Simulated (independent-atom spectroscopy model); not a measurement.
## ThB₆: photoelectron survey

Material: ThB₆, density 7.189 g/cm³ (from a cell in the Crystallography Open Database). Simulated without chemical shifts from Dirac-Slater cross sections, dipole angular factors and TPP-2M paths; analyser transmission is flat. The TPP-2M gap parameter is set to 0, which shortens the paths if the solid is an insulator. At this photon energy non-dipole terms are ignored and TPP-2M is extrapolated. Listed are full shells bound by more than 14 eV, with kinetic energy above 150 eV and area above 1 % of the strongest (a doublet is listed only if both partners pass the cuts on binding and kinetic energy, and then whole if its stronger partner passes 1 %); Auger lines and the 2s levels of N, O and F are left out, and shallow levels are bands in real solids.

Conditions: photon energy 2984.3 eV, 54.7° between source and analyser.

Peaks as binding energy (eV) (assignment, relative intensity): 16.6 (Th 6p3/2, 3.0), 24.5 (Th 6p1/2, 1.3), 41.4 (Th 6s, 1.4), 85.4 (Th 5d5/2, 21.5), 92.5 (Th 5d3/2, 15.6), 182.0 (Th 5p3/2, 16.4), 188.0 (B 1s, 8.9), 229.0 (Th 5p1/2, 6.7), 290.0 (Th 5s, 5.9), 333.1 (Th 4f7/2, 66.4), 342.4 (Th 4f5/2, 53.1), 675.2 (Th 4d5/2, 100.0), 712.1 (Th 4d3/2, 70.4), 966.4 (Th 4p3/2, 52.6), 1168.0 (Th 4p1/2, 18.1), 1330.0 (Th 4s, 14.0).
